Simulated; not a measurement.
ScSiO:
```cif
data_O2Sc2Si2
_chemical_formula_sum 'Sc2 Si2 O2'
_space_group_name_H-M_alt 'P 1'
_space_group_IT_number 1
_cell_length_a 3.26345
_cell_length_b 3.26345
_cell_length_c 7.54037
_cell_angle_alpha 90.000
_cell_angle_beta 90.000
_cell_angle_gamma 90.000
loop_
_space_group_symop_operation_xyz
  'x, y, z'
loop_
_atom_site_label
_atom_site_type_symbol
_atom_site_fract_x
_atom_site_fract_y
_atom_site_fract_z
_atom_site_occupancy
Sc1 Sc 0.00000 0.50000 0.66630 1
Sc2 Sc 0.50000 0.00000 0.33370 1
Si1 Si 0.00000 0.00000 0.00000 1
Si2 Si 0.50000 0.50000 0.00000 1
O1 O 0.50000 0.00000 0.61111 1
O2 O 0.00000 0.50000 0.38889 1
```

Relaxed with PBE.

Task: Which orbitals make up the states near the Fermi level in PBE (plane waves, PAW)?

Result: Within 0.5 eV of the Fermi level: Sc 3d 51 %, Si 3p 38 %. Projections are on Löwdin-orthogonalised atomic valence shells; empty p or d shells of many metals are not among them.

Task: Tabulate the density of states.

Result: States/eV per cell of 6 atoms, in 0.25 eV bins, energy from the Fermi level.

```tsv
E (eV)	total	Sc 3d	O 2p	Si 3p
-7.85	0.50	0.02	0.01	0.25
-7.60	0.51	0.03	0.01	0.25
-7.35	0.51	0.03	0.01	0.26
-7.10	0.52	0.03	0.02	0.26
-6.85	0.55	0.03	0.03	0.27
-6.60	0.57	0.04	0.04	0.26
-6.35	0.64	0.05	0.09	0.25
-6.10	1.70	0.25	0.84	0.33
-5.85	7.14	1.06	4.61	0.67
-5.60	4.51	0.60	2.68	0.72
-5.35	2.05	0.27	1.17	0.32
-5.10	2.58	0.33	1.58	0.38
-4.85	3.56	0.43	2.14	0.60
-4.60	7.04	1.11	4.89	0.62
-4.35	7.05	1.04	4.95	0.67
-4.10	7.87	1.19	5.60	0.74
-3.85	4.36	0.50	3.17	0.49
-3.60	3.43	0.26	2.50	0.40
-3.35	1.93	0.14	1.18	0.41
-3.10	1.62	0.12	0.82	0.48
-2.85	1.11	0.11	0.31	0.52
-2.60	1.31	0.13	0.32	0.66
-2.35	1.55	0.15	0.40	0.81
-2.10	1.95	0.18	0.53	1.04
-1.85	1.78	0.18	0.37	1.05
-1.60	1.79	0.23	0.23	1.13
-1.35	1.85	0.30	0.16	1.21
-1.10	1.94	0.43	0.15	1.19
-0.85	1.88	0.51	0.12	1.10
-0.60	1.89	0.67	0.10	0.98
-0.35	1.62	0.69	0.07	0.74
-0.10	1.88	0.96	0.07	0.72
0.15	1.93	1.10	0.07	0.63
0.40	1.40	0.80	0.06	0.44
0.65	0.94	0.52	0.04	0.29
0.90	0.89	0.51	0.04	0.26
1.15	0.98	0.63	0.05	0.22
1.40	1.05	0.71	0.06	0.21
1.65	1.84	1.38	0.13	0.22
1.90	5.66	4.42	0.29	0.31
2.15	7.04	5.63	0.28	0.39
2.40	6.96	5.58	0.28	0.33
2.65	9.08	7.18	0.51	0.46
2.90	10.52	8.49	0.51	0.59
3.15	6.82	5.34	0.36	0.38
```

Space group P4/nmm. The start of the workflow was typed in or built on a structure type; neither database checked (COD, Materials Project) lists it. Whether it is the stable phase at ambient conditions was not checked. Symmetry was held in the PBE relaxation; its stability against distortions is not shown here. The run is not spin-polarised.

Potentials: the earlier of the program's two PAW sets.
